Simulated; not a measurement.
# Fields on a plane of MgS (rock salt)

```
MgS
1.0
    0.00000     2.56459     2.56459
    2.56459     0.00000     2.56459
    2.56459     2.56459     0.00000
Mg S
1 1
Direct
  0.50000   0.50000   0.50000
  0.00000   0.00000   0.00000
```

The slice is a {100} plane (indices of the conventional cell) through the point (0.500, 0.500, 0.500) (fractional), spanned by u = [100] and v = [0 1 -1] in vectors of this cell: u (3.63 Å) and v (3.63 Å, at 90° to u). It covers one period; positions are fractions (u, v).

Atoms on it: Mg at (0.00, 0.00); S at (0.50, 0.50).

Method: LDA (plane waves to 420 eV, PAW, scalar-relativistic). k mesh 11×11×11. Inside the PAW spheres the values are not all-electron values, and peaks at nuclei hang on which shells count as valence. MgS was relaxed with its symmetry unable to fall. The relaxation of MgS began in Pnma and ended in this group.

```tsv
v \ u	0.00	0.11	0.21	0.32	0.43	0.54	0.64	0.75	0.86	0.96
0.86	0.6	0.0	-0.8	-0.7	-0.7	-0.6	-0.7	-0.8	-0.4	0.5
0.71	-1.0	-0.9	-0.6	-0.3	-0.1	0.0	-0.2	-0.5	-0.8	-1.0
0.57	-1.0	-0.8	-0.3	0.0	-0.1	-0.2	0.1	-0.2	-0.7	-1.0
0.43	-1.0	-0.8	-0.3	0.0	-0.1	-0.2	0.1	-0.2	-0.7	-1.0
0.29	-1.0	-0.9	-0.6	-0.3	-0.1	0.0	-0.2	-0.5	-0.8	-1.0
0.14	0.6	0.0	-0.8	-0.7	-0.7	-0.6	-0.7	-0.8	-0.4	0.5
0.00	1.5	1.0	-0.6	-1.0	-1.0	-1.0	-1.0	-0.8	0.6	1.4
```

Values: log₁₀ of the valence density in e/Å³. The scale is logarithmic, as a density can span decades between atoms and voids; values under 0.001 e/Å³ are set to 0.001.

```
|xxxx420000111111111000024xxx|
|xxxx420001222222222100024xxx|
|xxx43100124444444442100134xx|
|4443100035667777766530001344|
|3221000257888888888752000122|
|0000002688999999999886200000|
|0000026899999999999998620000|
|0001358999999999999999853100|
|0012578999999999999999875210|
|0124689999998777899999986421|
|112478999998xxxxx89999987421|
|11247899998xxxxxxx8999987421|
|11247899997xxxxxxx7999987421|
|11247899997xxxxxxx7999987421|
|11247899997xxxxxxx7999987421|
|11247899998xxxxxxx8999987421|
|112478999998xxxxx89999987421|
|0124689999998777899999986421|
|0012578999999999999999875210|
|0001358999999999999999853100|
|0000026899999999999998620000|
|0000002688999999999886200000|
|3221000257888888888752000122|
|4443100035667777766530001344|
|xxx43100124444444442100134xx|
|xxxx420001222222222100024xxx|
|xxxx420000111111111000024xxx|
|xxxx430000011111110000034xxx|
```
Scale: ten equal steps from 0.03 (start of '0') to 0.88 (end of '9'), in the order '0123456789'. Values: electron localisation function (ELF). The map has 28 points along u (one character each, u = 0 at the left) and 28 along v (v = 0 in the bottom row). Points within 0.5 Å of a nucleus are blanked (x), as the pseudised field means little there.
